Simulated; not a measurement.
According to DFT-PBE with PAW potentials, Ti$_{3}$CuC$_{2}$ in the hexagonal phase (P6_3/mmc; Ti on 4f, Ti on 2a, Cu on 2b, C on 4f) relaxes to a = 3.062 Å, c = 17.989 Å. C has 6 nearest neighbours from 2.08 Å (octahedral). Against the elements it lies at -0.58 eV/atom, with no fitted shifts.

Electronic character: metallic (no gap).

An equation-of-state fit gives a bulk modulus of 143 GPa.

The start of the workflow was typed in or built on a structure type; neither database checked (COD, Materials Project) lists it. Whether it is the stable phase at ambient conditions was not checked. The PBE relaxation kept the symmetry of its start; its stability against distortions is not shown here. No spin polarisation was allowed. The references are the lowest solids computed at this level, not always the standard phases.

Potentials: the earlier of the program's two PAW sets.
